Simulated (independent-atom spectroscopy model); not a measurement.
Calculated for a thin film: kinematic factor at the mean atomic weight, Rutherford cross section in the laboratory frame with L'Ecuyer screening, area = atoms × cross section. Energy loss, isotope splitting and nuclear resonances are left out, resolution is ideal, and atoms about as light as the ion give no peak. Conditions: 1 MeV ⁴He ions, scattering angle 170°.

Q: Which composition gives this spectrum?

```
energy (keV)  relative intensity
          73                0.61
         362                 2.8
         428                26.0
         752               100.0
```

In this model the signal per atom, relative to the largest, is 0.00610 for the peak at 73, 0.0847 for the peak at 362, 0.111 for the peak at 428, 1.00 for the peak at 752.

A. Li₃Fe₃OF₇
B. Li₇FeO₅F
C. Li₈FeO₄F₂
D. Li₃FeO₂F

A: A. Assignments: 73 Li, 362 O, 428 F, 752 Fe. Intensity over signal per atom gives Li 0.61/0.00610 ≈ 100, O 2.8/0.0847 ≈ 33, F 26.0/0.111 ≈ 230, Fe 100.0/1.00 ≈ 100, in the ratio 3 : 1 : 7 : 3.
